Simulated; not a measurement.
MgCN2:
```
MgCN2
1.0
    1.63061     0.94143     4.71539
   -1.63061     0.94143     4.71539
    0.00000    -1.88287     4.71539
Mg C N
1 1 2
Direct
  0.00000   0.00000   0.00000
  0.50000   0.50000   0.50000
  0.41310   0.41310   0.41310
  0.58690   0.58690   0.58690
```

Relaxed with PBEsol. Special points in fractions of this cell's reciprocal vectors: Γ (0.000, 0.000, 0.000); T (0.500, 0.500, 0.500); H2 (0.807, 0.193, 0.500); H0 (0.500, -0.193, 0.193); L (0.500, 0.000, 0.000); S0 (0.347, -0.347, 0.000); S2 (0.653, 0.000, 0.347); F (0.500, 0.000, 0.500).

### Question
List the band energies nearest the valence-band maximum at these points for plane-wave PAW PBEsol.

### Answer
In eV from the valence-band maximum; about four levels below and three above (degenerate sets whole), none deeper than 8.9 eV; points with the same levels are listed once.

```json
[
 {"k": "Γ", "below": "-3.68 -3.68 -0.52 -0.52", "above": "4.11 7.17 7.17"},
 {"k": "T", "below": "-3.87 -3.87 0.00 0.00", "above": "4.49 6.40 6.40"},
 {"k": "H2", "below": "-5.35 -5.07 -2.27 -1.45", "above": "4.67 5.28 9.47"},
 {"k": "L", "below": "-4.34 -4.16 -2.17 -1.15", "above": "3.67 6.98 7.09"},
 {"k": "S0", "below": "-5.45 -4.81 -2.38 -1.45", "above": "4.46 5.52 9.51"},
 {"k": "F", "below": "-5.16 -4.41 -2.88 -0.39", "above": "5.05 5.63 6.99"}
]
```

Space group R-3m. The workflow started from a Materials Project entry (that database holds measured and hypothetical structures alike); the Crystallography Open Database copy checked does not list it. Its standing as an ambient phase is unchecked. Symmetry was held in the PBEsol relaxation; of distortions, only those at the zone centre were tested.

Potentials: the later of the program's two PAW sets.
